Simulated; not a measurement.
# MgSe and its competing phases

All numbers below come from DFT PBE, scalar-relativistic, plane waves, PAW. Settings: cutoff 420 eV, Γ-centred meshes spaced at most about 0.3 Å⁻¹ (2π included), Gaussian smearing. No spin polarisation.

Energies over the elements count from the elements' standard structures at the same level, with no fitted energy shifts.

Temperature and zero-point effects are left out. No dispersion correction is applied, so the spacing and binding between layers, chains or molecules are poorly described (Cmmm), and this can change margins and order among such cells. The reference form of Se is held partly by dispersion forces, which this level lacks.

The competitors are the elements and 3 reference phases of this chemical system (from databases or known types: Mg5Se, MgSe, MgSe2), relaxed at the same level; other known phases may be missing.

The candidate was reached from: ordered vacancies on the anion sites of rutile.

```cif
data_structure
_symmetry_space_group_name_H-M 'P 1'
_symmetry_Int_Tables_number 1
_cell_length_a 7.0149
_cell_length_b 7.0149
_cell_length_c 4.0326
_cell_angle_alpha 90.000
_cell_angle_beta 90.000
_cell_angle_gamma 109.220
_cell_volume 187.38
loop_
_atom_site_label
_atom_site_type_symbol
_atom_site_fract_x
_atom_site_fract_y
_atom_site_fract_z
_atom_site_occupancy
Mg1 Mg 0.00000 0.00000 0.00000 1
Mg2 Mg 0.50000 0.50000 0.50000 1
Se1 Se 0.70598 0.70598 0.00000 1
Se2 Se 0.29402 0.29402 0.00000 1
```

**Question.** Is it stable, and against what?

**Answer.** Not the lowest form: another structure of the same formula lies lower. Its formation energy is -0.649 eV/atom. The lowest competing phase at this composition is this:

| phase | space group | source | share of atoms | ΔE_f (eV/atom) |
| --- | --- | --- | --- | --- |
| MgSe | P6_3mc (No. 186) | Materials Project | 1.0000 | -1.261 |

The candidate lies 0.61 eV/atom above this phase. The candidate matches no cell in the subsets of the Crystallography Open Database and the Materials Project at hand. A phase this far over the hull is unlikely to be made. The Crystallography Open Database lists this formula in another space group (No. 225).
